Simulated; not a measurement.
CdIn2Te4 in space group I-4 (No. 82; Cd on 2a, In on 2b, In on 2d, Te on 8g) at seven volumes, DFT-r²SCAN with PAW potentials, shape and atoms relaxed at each. One row is withheld.

```
V (Å³/atom)  P (GPa)  gap on the k-mesh (eV)
-----------  -------  ----------------------
33.093          3.08                    1.40
34.184          1.84                    1.40
35.275          0.84                    1.38
36.366          0.00                    1.35
37.457             ?                       ?
38.548         -1.27                    1.28
39.639         -1.75                    1.23
```

### Question
Fit the shown pressures and predict the withheld one.

### Answer
P = (3/2)B₀(x^(7/2) − x^(5/2))[1 + (3/4)(B′ − 4)(x − 1)] with x = (V₀/V)^(2/3). Least squares on the six rows gives V₀ = 36.362 Å³/atom, B₀ = 25.4 GPa, B′ = 5.29. At V = 37.457, x = 0.9804 and P = -0.70 GPa. The run itself gave -0.69 GPa.

### Question
Do the same for the gap.

### Answer
A parabola in y = ln(V/V₀) gives E_g = 1.35 + (-1.0)y + (-5)y² eV; at y = 0.0297 that is 1.32 eV. The run gave 1.32 eV.

The workflow started from a Materials Project entry (that database holds measured and hypothetical structures alike); the Crystallography Open Database files this formula in space group No. 82, but the cells were not matched. Whether it is the stable phase at ambient conditions was not checked. The r²SCAN relaxation kept the symmetry of its start; whether a distortion lowers the energy is not shown. Spin–orbit coupling is left out wherever it is not named.

Potentials: the later of the program's two PAW sets.
